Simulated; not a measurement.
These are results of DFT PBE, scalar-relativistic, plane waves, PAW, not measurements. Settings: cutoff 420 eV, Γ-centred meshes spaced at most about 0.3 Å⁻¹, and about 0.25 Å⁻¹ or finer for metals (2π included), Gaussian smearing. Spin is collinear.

Temperature and zero-point effects are left out.

Compare these two cells of NiPt5, each relaxed at this level.

A. (parallel moments up to 0.9 μB)

```
Ni Pt
1.0
     2.77220    0.00000    0.00000
    -1.38610    2.40079    0.00000
     0.00000    0.00000   13.51530
Ni Pt
1 5
Direct
  0.00000 0.00000 0.00000
  0.66667 0.33333 0.67337
  0.00000 0.00000 0.50000
  0.33333 0.66667 0.32663
  0.33333 0.66667 0.84814
  0.66667 0.33333 0.15186
```

B. (parallel moments up to 0.8 μB)

```
Ni Pt
1.0
     2.77681    0.00000    0.00000
     0.00000    2.77681    0.00000
     0.00000    0.00000   11.58957
Ni Pt
1 5
Direct
  0.00000 0.00000 0.50000
  0.00000 0.00000 0.82562
  0.50000 0.50000 0.00000
  0.00000 0.00000 0.17438
  0.50000 0.50000 0.35034
  0.50000 0.50000 0.64966
```

Question: Which form is favoured at zero pressure, and by what margin per atom?

Answer: B is lower, by 15 meV/atom. A has Ni and Pt ordered on fcc sites, space group P-3m1 (No. 164), 15.0 Å³/atom and no gap on its mesh; B has Ni and Pt ordered on fcc sites, space group P4/mmm (No. 123), 14.9 Å³/atom and no gap. In A, Ni has 6 Pt at 2.60 Å and 6 Ni at 2.77 Å; around Pt on a site of symmetry 3m lie 12 Pt at 2.77–2.85 Å; around Pt on a site of symmetry -3m lie 12 Pt at 2.77–2.84 Å; 1 more site not described. In B, around Ni lie 8 Pt at 2.62 Å and 4 Ni at 2.78 Å; around Pt on a site of symmetry 4mm lie 12 Pt at 2.78–2.83 Å; Pt on a site of symmetry 4/mmm is surrounded by 12 Pt at 2.78–2.82 Å; 1 more site not described. Both come from invented guesses. Shaken at random and relaxed again, A came back. Checks on B: no imaginary mode at Γ (other wave vectors untested).

For metals, differences of a few meV/atom aren't resolved. Spin–orbit coupling, which can matter for Pt, is left out. Another magnetic order may lie lower. Cells without such a test can be saddle points.
